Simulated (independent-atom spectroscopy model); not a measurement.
**Angle-resolved photoemission from 11 nm SnO₂ on InP**

Model calculation of the angle-resolved photoelectron peak ratio of a uniform film on a substrate, with effective attenuation lengths from TPP-2M inelastic mean free paths (nominal band gaps) corrected for elastic scattering by the single-scattering albedo, Dirac-Hartree-Slater cross sections, magic-angle geometry in the dipole approximation. Angles are from the surface normal. Film SnO₂ (6.23 g/cm³) on InP (4.81 g/cm³), photon energy 5414.7 eV, peaks Sn 2p3/2 (film) and In 2p3/2 (substrate).

Attenuation lengths: 2.15 nm for the film peak in the film, 2.40 nm for the substrate peak in the film and 2.98 nm in the substrate.

The ratio is R = R∞·[1 − exp(−d/(L_f cos θ))]/exp(−d/(L_s cos θ)), with L_f and L_s the first two lengths and R∞ = 0.9799 the ratio of the bulk signals, which holds the third.

```tsv
emission angle (°)	film/substrate ratio
0	95.7
10	103
20	129
30	195
```
